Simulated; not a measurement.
NaNiO₂:
```xyz
4
Lattice="2.6670 1.4117 0.0000 -2.6670 1.4117 0.0000 -1.9775 0.0000 5.1897" Properties=species:S:1:pos:R:3 pbc="T T T"
Na    -0.9887     1.4117     2.5948
Ni     0.0000     0.0000     0.0000
O     -2.7281     1.4117     4.1705
O      0.7506     1.4117     1.0191
```
The run started spin-polarised and ended ferromagnetic.

Relaxed with r²SCAN.

Q: Give charges and volumes of the independent atoms from Bader basins, plane-wave PAW r²SCAN.

A: 

```json
[
 {"atom": "Na1", "Bader charge (e)": "+0.86", "Bader volume (Å³)": "7.3"},
 {"atom": "Ni2", "Bader charge (e)": "+1.41", "Bader volume (Å³)": "7.8"},
 {"atom": "O3", "Bader charge (e)": "-1.13", "Bader volume (Å³)": "12.0"}
]
```

Space group C2/m. The workflow started from a Materials Project entry (that database holds measured and hypothetical structures alike); the Crystallography Open Database files this formula in space group No. 12, but the cells were not matched. Whether it is the stable phase at ambient conditions was not checked. The cell was relaxed with r²SCAN under the symmetry of its start; whether a distortion lowers the energy is not shown. The final state is ferromagnetic, chosen from 4 collinear starts compared on coarse meshes (ties went to the first, and starts can fall back to one state), not a proven ground state. Other orbital occupations within this spin state were not tried. No Hubbard U is applied.

Potentials: the later of the program's two PAW sets.
